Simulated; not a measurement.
# From formation energies to a reaction energy: Ge5Mo

Theory: DFT PBE, scalar-relativistic, plane waves, PAW. Settings: cutoff 420 eV, Γ-centred meshes spaced at most about 0.3 Å⁻¹, and about 0.25 Å⁻¹ or finer for metals (2π included), Gaussian smearing. No spin polarisation.

Formation energies are uncorrected and refer to the elements' standard structures at the same level.

These are static total energies at zero pressure.

A trial structure of Ge5Mo (reached from: MgGa5 type (P-62m); relaxed: space group P-62m (No. 189), a = 5.007 Å, c = 4.753 Å) has a formation energy of 0.252 eV/atom. At its composition the lowest mixture among the elements and 3 reference phases computed alike (others may be missing) consists of these:

```tsv
phase	source	ΔE_f (eV/atom)
Ge (solid)	element	-0.003
Ge2Mo (Pnma)	COD	-0.162
```

The lowest database cell of Ge (-0.003) lies slightly below the reference, hence the non-zero entry.

Problem. Write the balanced decomposition and find its energy per atom, per formula unit and per mole of formula units.

Solution. Balancing Ge and Mo gives Ge5Mo → 3 Ge + Ge2Mo. The left side holds 6 atoms, and the products take 3/6 (Ge) and 3/6 (Ge2Mo) of them. The mixture therefore lies at 3/6 × (-0.003) + 3/6 × (-0.162) = -0.083 eV/atom. The reaction energy is -0.083 − (0.252) = -0.335 eV/atom. Times 6 atoms that is -2.010 eV per Ge5Mo, and times 96.485 it is -194 kJ per mole of Ge5Mo. Decomposition is downhill, so the trial structure is unstable against this mixture.
